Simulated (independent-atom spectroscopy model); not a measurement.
X-ray reflectivity of InP / CeO₂ / GaP / SiC

Calculated: specular X-ray reflectivity by Parratt recursion with Névot-Croce roughness and Henke factors; no beam divergence or background; θ is the grazing angle of incidence, not 2θ. Photon energy 8047.8 eV; layers from the top.

| layer | density (g/cm³) | thickness (nm) | roughness of its top (nm) |
| --- | --- | --- | --- |
| InP | 4.31 | 11 | 0.44 |
| CeO₂ | 6.61 | 33.7 | 0.85 |
| GaP | 3.77 | 7.62 | 0.14 |
| SiC | 3.21 | substrate | 0.33 |

```csv
θ (°),log₁₀ R
0.07,-0.02
0.09,-0.02
0.11,-0.03
0.13,-0.04
0.15,-0.04
0.17,-0.05
0.19,-0.06
0.21,-0.08
0.23,-0.09
0.25,-0.12
0.27,-0.15
0.29,-0.21
0.31,-0.34
0.33,-0.67
0.35,-1.60
0.37,-2.95
0.39,-1.88
0.41,-1.51
0.43,-1.62
0.45,-1.63
0.47,-1.49
0.49,-1.57
0.51,-1.87
0.53,-1.96
0.55,-1.87
0.57,-2.01
0.59,-2.48
0.61,-2.83
0.63,-2.56
0.65,-2.66
0.67,-3.40
0.69,-3.42
0.71,-2.79
0.73,-2.77
0.75,-3.15
0.77,-3.20
0.79,-2.77
0.81,-2.64
0.83,-2.80
0.85,-3.16
0.87,-3.15
0.89,-2.90
0.91,-2.88
0.93,-3.15
0.95,-3.72
0.97,-3.63
0.99,-3.31
1.01,-3.37
1.03,-3.90
1.05,-4.66
1.07,-3.69
1.09,-3.48
1.11,-3.70
1.13,-4.45
1.15,-3.95
1.17,-3.50
1.19,-3.46
1.21,-3.76
1.23,-4.36
1.25,-3.92
```

The reflectivity stays below one half from 0.31° on. Away from its ends the grid shows 11 minima deeper than 0.02 in log₁₀ R, and log₁₀ R is -3.9 at 1.25°.
